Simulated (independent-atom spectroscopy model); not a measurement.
Model calculation of the refractive index n = 1 − δ + i β from Henke atomic scattering factors, independent atoms; the tables cover 30 eV to 30 keV.

The intended calculation: Li₂AsPCO₇, density 2.721 g/cm³, photon energy 12398.4 eV.

Q: This was typed. What does the program do?

```yaml
formula: Li2AsPCO7
density: 2.721   # g/cm3
photon_energy: 60000   # eV
```

A: It refuses the input: photon energy outside the tables. The typed 60000 eV is above 30 keV. The sound input gives δ = 3.436e-06 and β = 1.184e-07.
